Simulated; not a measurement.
A comparison from first-principles data. A quarter-wave layer cancels reflection when its index is the square root of the substrate's.

The reference row is GaAs. The reference is the substrate, in air, at normal incidence and 1550 nm. Its own row shows the bare surface.

Where the numbers come from: ε∞: r²SCAN, linear response, mean over directions (which differ by under 30 %); gap: HSE06, on its own or a semilocal cell. The HSE06 gaps are on its own cell throughout.

Runs started from generated or typed cells of the structure named: GaAs. Spin–orbit coupling is left out unless named; in separate runs it moves the gap by LiTaO3 −0.12 eV (r²SCAN), GaAs −0.10 eV (r²SCAN); it moves the gap of monoclinic HfO2, LiNbO3 by under 0.05 eV.

Working rules: n = √ε∞; thickness = λ/4n; R = ((n_s − n²)/(n_s + n²))², n_s the substrate's index.

```
crystal                          ε∞  E_g (eV)      n  quarter wave (nm)  reflectance (%)
-----------------------------  ----  --------  -----  -----------------  ---------------
4H-ZnS                         5.41      3.32  2.326                167              5.2
LiTaO3 (R3c)                   4.63      5.40      …                  …                …
GaAs (zinc blende), reference  11.6      1.29  3.406                114               30
monoclinic HfO2                4.54      5.72      …                  …                …
LiNbO3                         4.90      5.13      …                  …                …
```

What belongs in the gaps?


- LiNbO3: n = √4.90 = 2.214; quarter wave: 1550/(4 × 2.214) = 175 nm; R = 100 × ((3.406 − 2.214²)/(3.406 + 2.214²))² = 3.2 %.
- monoclinic HfO2: n = √4.54 = 2.131; quarter wave: 1550/(4 × 2.131) = 182 nm; R = 100 × ((3.406 − 2.131²)/(3.406 + 2.131²))² = 2.0 %.
- LiTaO3: n = √4.63 = 2.152; quarter wave: 1550/(4 × 2.152) = 180 nm; R = 100 × ((3.406 − 2.152²)/(3.406 + 2.152²))² = 2.3 %.

Ranking by reflectance, lowest first: monoclinic HfO2 (2.0 ± 0.70) ≈ LiTaO3 (2.3 ± 0.75) ≈ LiNbO3 (3.2 ± 0.87), 4H-ZnS (5.2 ± 1.1). The ± follows from allowances picked for this note (ε∞ 5 %, 0.075 % on the figure itself), carried to first order and added in quadrature, each row's own inputs moving alone; ≈ joins neighbours closer than their two ± added in quadrature.

The ideal index is √3.406 = 1.85.

ε∞ is the long-wavelength electronic value; dispersion raises indices towards the gap. Anisotropic crystals enter by their mean, and deposited films are often less dense. Where several phases of a formula are at hand, those over 0.1 eV/atom above the lowest were not drawn (by r²SCAN where it compared them, else by the largest value; a layered or molecular lowest phase counts only with a dispersion term); other phases could lie lower still. Crystals of Pb, Bi, Tl or Hg, those whose gap spin–orbit coupling moves by over 0.3 eV, and those of Te, I or Sb with no such test at hand were not drawn. Rows are a sample, mostly of low-index crystals, kept where two or more cut the reflection markedly; agreement with measurement did not enter. Limits of the draw: gap over 0.6 eV, ε∞ under 5.5 but for familiar substrates; for ε, a gap over 0.5 eV at its level, values under 300, no layered crystals; no unfamiliar magnets, and cubic perovskites only if shown or known to be stable. As a rule kept out of such tables: 4f compounds, open-shell compounds run without a Hubbard term, cells found unstable in the tests at hand, cells close to a higher symmetry, and runs set to a pressure or over 12 % in volume from the crystal's fullest run.
